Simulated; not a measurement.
# How far is this Mg3CdSe4 from the hull?

Level of theory: DFT PBE, scalar-relativistic, plane waves, PAW. All cells share a 420 eV cutoff and Γ-centred k meshes spaced about 0.3 Å⁻¹ or finer (0.25 for metals, 2π included). No spin polarisation.

Energies over the elements count from the elements' standard structures at the same level, with no fitted energy shifts.

Temperature and zero-point effects are left out. The reference form of Se is held partly by dispersion forces, which this level lacks.

The competitors are the elements and 15 reference phases of this chemical system (from databases or known types, among them CdSe, CdSe2, Mg15Cd, Mg2Cd, Mg3Cd, Mg5Cd, Mg5Se, Mg7Cd), relaxed at the same level; other known phases may be missing.

The candidate was reached from: a cell proposed by chemical analogy.

```xyz
16
Lattice="8.5679 0.0000 0.0000 0.0000 7.4188 0.0000 0.0000 0.0000 6.9474" Properties=species:S:1:pos:R:3 pbc="T T T"
Mg    2.1432    2.4761    6.9362
Mg    6.4246    2.4761    6.9362
Mg    0.0000    1.2465    3.4649
Mg    4.2839    6.1724    6.9386
Mg    6.4272    4.9427    3.4625
Mg    2.1407    4.9427    3.4625
Cd    4.2839    1.2334    3.4723
Cd    0.0000    6.1854    6.9460
Se    4.2839    1.2276    6.1590
Se    0.0000    1.3003    6.0645
Se    2.0933    2.4998    2.5888
Se    6.4746    2.4998    2.5888
Se    2.1906    4.9190    6.0625
Se    6.3772    4.9190    6.0625
Se    0.0000    6.1912    2.6854
Se    4.2839    6.1185    2.5908
```

The lowest competing mixture at this composition:

```tsv
phase	space group	source	share of atoms	ΔE_f (eV/atom)
CdSe	F-43m (No. 216)	Materials Project	0.2500	-0.633
MgSe	P6_3mc (No. 186)	Materials Project	0.7500	-1.261
```

Question: What are the hull's energy here, the candidate's formation energy and its margin?

Answer: The hull lies at -1.104 eV/atom, the weighted sum of the last column. The candidate has -1.102 eV/atom, which is level with it within the noise. The candidate matches no cell in the subsets of the Crystallography Open Database and the Materials Project at hand.
